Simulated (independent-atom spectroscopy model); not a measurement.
**Electron backscattering and penetration of Sr₂TiFeO₆**

Material: Sr₂TiFeO₆, density 5.085 g/cm³ (from a DFT-relaxed cell). Monte Carlo simulation with 6000 electron tracks, free-atom Dirac elastic cross sections and the Joy-Luo stopping power; no straggling, secondaries or channelling.

Input settings:

```yaml
task: "sem"
elements: ["Sr", "Ti", "Fe", "O"]
counts: [2, 1, 1, 6]
density: 5.085   # g/cm^3
beam_energy: [2, 5, 50]   # keV
tilt: 45   # deg
```

Beam tilt 45° from the normal.

```csv
beam (keV),backscatter coefficient,mean exit energy / beam energy,depth holding 99 % of tracks (nm),median deposition depth (nm),radius holding 90 % of exits (nm)
2,0.34,0.69,42,12,25
5,0.37,0.71,170,48,100
50,0.38,0.72,7800,2300,5200
```

Run: 1.6 s of CPU time on 1 thread of Intel(R) Xeon(R) Processor @ 2.60GHz (shared host), peak memory 0.87 GiB.
